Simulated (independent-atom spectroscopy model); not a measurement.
**X-ray reflectivity of SiC / InP**

Model calculation of the specular X-ray reflectivity by Parratt recursion with Névot-Croce roughness and Henke factors; no beam divergence or background; θ is the grazing angle of incidence, not 2θ. Photon energy 17479.3 eV; layers from the top.

```
layer  density (g/cm³)  thickness (nm)  roughness of its top (nm)
  SiC             3.04            46.3                       0.24
  InP             4.81       substrate                       0.37
```

```
θ (°)  log₁₀ R
 0.06     0.00
 0.07     0.00
 0.08     0.00
 0.09     0.00
  0.1    -0.01
 0.11    -0.01
 0.12    -0.10
 0.13    -0.08
 0.14    -0.64
 0.15    -0.85
 0.16    -2.47
 0.17    -1.36
 0.18    -1.41
 0.19    -2.26
  0.2    -2.03
 0.21    -1.75
 0.22    -2.07
 0.23    -2.79
 0.24    -2.24
 0.25    -2.13
 0.26    -2.52
 0.27    -3.04
 0.28    -2.52
 0.29    -2.44
  0.3    -2.81
 0.31    -3.28
 0.32    -2.81
 0.33    -2.69
 0.34    -3.01
 0.35    -3.52
 0.36    -3.09
 0.37    -2.92
 0.38    -3.15
 0.39    -3.69
  0.4    -3.37
 0.41    -3.13
 0.42    -3.28
 0.43    -3.79
 0.44    -3.66
 0.45    -3.34
 0.46    -3.40
 0.47    -3.83
 0.48    -3.95
 0.49    -3.56
  0.5    -3.52
 0.51    -3.85
 0.52    -4.20
 0.53    -3.80
 0.54    -3.66
 0.55    -3.88
 0.56    -4.34
 0.57    -4.06
 0.58    -3.81
 0.59    -3.92
  0.6    -4.36
 0.61    -4.33
 0.62    -3.99
 0.63    -3.99
 0.64    -4.34
 0.65    -4.58
```

The reflectivity stays below one half from 0.14° on. Away from its ends the grid shows 13 minima deeper than 0.02 in log₁₀ R, and log₁₀ R is -4.6 at 0.65°.
